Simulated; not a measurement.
Au:
```
Au
1.0
    2.71065     0.00000     0.00000
   -1.35532     2.34749     0.00000
    0.00000     0.00000    26.00000
Au
1
Cartesian
  0.00000   0.00000  13.00000
```
Free-standing layer in the xy plane with vacuum along z and no interaction between images.

In-plane strain on the r²SCAN+D4-relaxed layer, atoms relaxed; plane-wave PAW r²SCAN+D4. Strained cells keep their symmetry and size, so buckling under compression is not allowed; words on stability below refer to the unstrained layer.

| strain x / y (%) | ΔE (meV/atom) | tension xx (N/m) | tension yy (N/m) | work function (eV) |
|---|---|---|---|---|
| -4 / -4 | (withheld) | (withheld) | (withheld) | (withheld) |
| -2 / -2 | 27.0 | -3.65 | -3.65 | 5.33 |
| -1 / 0 | 2.1 | -1.10 | -0.53 | 5.45 |
| 0 / 0 | 0.0 | 0.01 | 0.01 | 5.48 |
| 1 / 0 | 2.0 | 0.97 | 0.51 | 5.51 |
| 2 / 2 | (withheld) | (withheld) | (withheld) | (withheld) |
| 4 / 4 | 82.1 | 4.53 | 4.53 | 5.70 |

Task: Fill in the missing entries.

Result: 
- -4 / -4, ΔE (meV/atom): 119.6
- -4 / -4, tension xx (N/m): -8.63
- -4 / -4, tension yy (N/m): -8.63
- -4 / -4, work function (eV): 5.14
- 2 / 2, ΔE (meV/atom): 22.5
- 2 / 2, tension xx (N/m): 2.64
- 2 / 2, tension yy (N/m): 2.64
- 2 / 2, work function (eV): 5.60

Space group P6/mmm (flat triangular-type). The layer was typed in or built on a layer type; whether it exists free-standing was not checked. It is flat by the symmetry kept. The cell was relaxed with r²SCAN+D4 under the symmetry of its start; whether a distortion lowers the energy is not shown. The pairwise dispersion correction was not fitted to metals. Scalar-relativistic: spin–orbit coupling is off unless named, which matters more the heavier the elements.

Potentials: the later of the program's two PAW sets.
